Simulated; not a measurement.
TiPbO3 (cubic perovskite)

```
TiPbO3
1.0
    3.91924     0.00000     0.00000
    0.00000     3.91924     0.00000
    0.00000     0.00000     3.91924
Pb Ti O
1 1 3
Direct
  0.00000   0.00000   0.00000
  0.50000   0.50000   0.50000
  0.00000   0.50000   0.50000
  0.50000   0.50000   0.00000
  0.50000   0.00000   0.50000
```

The volume is varied about the relaxed value V₀ at fixed cell shape. Symmetry pins the atoms to their sites.

All values below come from PBEsol (plane waves to 420 eV, PAW, scalar-relativistic). k mesh 9×9×9 (Γ-centred), Fermi-Dirac smearing 0.05 eV. E stands for the smeared free energy. Compression counts positive. Spin-orbit coupling is left out, though Pb is heavy. This is a high-temperature form of TiPbO3. TiPbO3 is run without spin polarisation. TiPbO3 was relaxed with its symmetry unable to fall. ΔE is measured from the relaxed starting cell.

| V/V₀ | ΔE (meV/atom) | P (GPa) |
|---|---|---|
| 0.900 | 86.7 | 25.4 |
| 0.925 | 46.5 | 17.7 |
| 0.950 | 19.7 | 11.0 |
| 0.975 | 4.7 | 5.1 |
| 1.000 | 0.0 | 0.0 |
| 1.025 | 4.3 | -4.5 |
| 1.050 | 16.4 | -8.3 |
| 1.075 | 35.3 | -11.7 |
| 1.100 | 60.1 | -14.7 |

Summary:

- Pressure at the smallest volume: 25.4 GPa
- Energy cost of the largest compression: 86.7 meV/atom
- Energy cost of the largest expansion: 60.1 meV/atom
- Bulk modulus B₀ (third-order Birch-Murnaghan fit): 190 GPa
- Pressure derivative B₀′ (fit): 4.5
- Equilibrium volume of the fit: 12.04 Å³/atom
- Pressure for 5 % compression (fit): 10.9 GPa

(Under strain, the slope of the energy per volume gives the stress and its curvature an elastic modulus.)
